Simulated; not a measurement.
BP (zinc blende), relaxed and computed with several functionals (plane waves, PAW).

| functional | a (Å) | gap (eV) | ΔH_f (eV/atom) | B₀ by P(V) fit (GPa) | electron conductivity mass (mₑ) |
|---|---|---|---|---|---|
| LDA | 4.491 | 1.14 | -0.45 | 176 | 0.31 |
| r²SCAN | 4.536 | 1.41 | -0.48 | 169 | 0.30 |
| PBE | … | … | … | … | … |

Problem. Complete the blanks.

Solution. 
- PBE, a (Å): 4.548
- PBE, gap (eV): 1.25
- PBE, ΔH_f (eV/atom): -0.43
- PBE, B₀ by P(V) fit (GPa): 162
- PBE, electron conductivity mass (mₑ): 0.31

All cells were relaxed under the symmetry of their starts (and spin orders); stability against distortions was not tested throughout.

Potentials: the earlier of the program's two PAW sets. The files were generated under PBE; for other functionals the program regenerates the frozen cores, and for LDA and PBEsol the local potential too.

The program is a plane-wave DFT code.

Formation energies count from the lowest solids of the elements computed at the same level, not from gases.
